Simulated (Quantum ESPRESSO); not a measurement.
## BaHCl (P4/nmm) under strain

```xyz
6
Lattice="4.4215 0.0000 0.0000 0.0000 4.4215 0.0000 0.0000 0.0000 7.2685" Properties=species:S:1:pos:R:3 pbc="T T T"
Ba     0.0000     2.2107     5.7554
Ba     2.2107     0.0000     1.5132
H      2.2107     2.2107     0.0000
H      0.0000     0.0000     0.0000
Cl     2.2107     0.0000     4.7511
Cl     0.0000     2.2107     2.5175
```
The cell comes from the Materials Project (a computed structure). It is BaHCl in P4/nmm; whether this form has been observed was not checked. Stability against distortions was not tested.

Isotropic strain: all lattice vectors are scaled together, so the volume changes by about three times as much; fractional positions kept.

Method: field gradients by a PBE PAW density (pw.x of a modified build of Quantum ESPRESSO, JTH datasets) with the all-electron reconstruction of Petrilli and co-workers, 30 Ha, k-mesh 5×5×3 through Γ. Values are those of the named site's first atom. Cores are frozen. Against all-electron runs on small test molecules, this scheme's |Vzz| missed by −3 to +1 % on H, −3 to −9 % on Cl. Ba had no test against all-electron runs. Spin–orbit coupling is left out, a limit on Ba.

| lattice scale factor | Vzz Ba (a.u.) | Vzz Cl (a.u.) |
|---|---|---|
| 0.98 | 0.004 | -0.083 |
| 1 | 0.014 | -0.092 |
| 1.02 | 0.023 | -0.098 |

As single numbers, gradients under 0.02 a.u. lie near what cutoff and mesh leave (some 0.003 a.u. in our sweeps); these rows share cutoff and mesh counts, so their differences are steadier.
